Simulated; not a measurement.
LiF:
```
CELL_PARAMETERS angstrom
      3.22010     0.00000     0.00000
     -1.61005     2.78869     0.00000
      0.00000     0.00000     3.90771
ATOMIC_POSITIONS crystal
  Li 0.33333 0.66667 0.25000
  Li 0.66667 0.33333 0.75000
  F  0.33333 0.66667 0.75000
  F  0.66667 0.33333 0.25000
```

Tensor components refer to the Cartesian frame of this cell.

Give the high-frequency dielectric tensor and the Born effective charge tensors of the independent atoms from DFPT, LDA in a plane-wave PAW code.


ε∞:
```
1.97  0.00  0.00
0.00  1.97  0.00
0.00  0.00  1.98
```
Z* of atom 1 (Li), rows: field, columns: displacement, in e:
```
0.96  0.00  0.00
0.00  0.96  0.00
0.00  0.00  1.05
```
Z* of atom 3 (F), rows: field, columns: displacement, in e:
```
-0.96   0.00   0.00
 0.00  -0.96   0.00
 0.00   0.00  -1.05
```


Space group P6_3/mmc. The start of the workflow was typed in or built on a structure type; neither database checked (COD, Materials Project) lists it. It is not the phase usual at ambient conditions (space group No. 225). The LDA relaxation kept the symmetry of its start; phonons on a q-mesh show no instability. The volume moved by -45 % from the start of the relaxation. The start was a stack of well separated sheets; c shrank from 8.05 to 3.91 Å, giving a three-dimensional ionic network in which each ion has five neighbours. No dispersion correction was used.

Potentials: the later of the program's two PAW sets.
